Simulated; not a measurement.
GaSe (beta-GaS type, space group P6_3/mmc)

```
CELL_PARAMETERS angstrom
      3.75297     0.00000     0.00000
     -1.87649     3.25017     0.00000
      0.00000     0.00000    16.11763
ATOMIC_POSITIONS crystal
  Ga 0.33333 0.66667 0.17456
  Ga 0.66667 0.33333 0.67456
  Ga 0.66667 0.33333 0.82544
  Ga 0.33333 0.66667 0.32544
  Se 0.33333 0.66667 0.60266
  Se 0.66667 0.33333 0.10266
  Se 0.66667 0.33333 0.39734
  Se 0.33333 0.66667 0.89734
```

The volume is varied about the relaxed value V₀ at fixed cell shape. The atoms relax within the cell's symmetry.

Level of theory: r2SCAN+rVV10 (plane waves to 500 eV, PAW, scalar-relativistic). k mesh 10×10×2 (Γ-centred), Fermi-Dirac smearing 0.05 eV. The energy includes the smearing's −TS. Stress and pressure are positive under compression. GaSe was relaxed with its symmetry unable to fall. The PAW data are the program's earlier set. The zero of ΔE is the relaxed starting cell.

Question: Give the computed ΔE (eV/atom) and P (GPa) at V/V₀ = 0.900, 0.925, 0.950, 0.975, 1.025, 1.050, 1.075, 1.100.

Answer: 
```tsv
V/V₀	ΔE (eV/atom)	P (GPa)
0.900	0.0356	5.20
0.925	0.0190	3.58
0.950	0.0080	2.20
0.975	0.0019	1.02
1.025	0.0016	-0.85
1.050	0.0064	-1.59
1.075	0.0137	-2.23
1.100	0.0233	-2.78
```

(Under strain, the slope of the energy per volume gives the stress and its curvature an elastic modulus.)
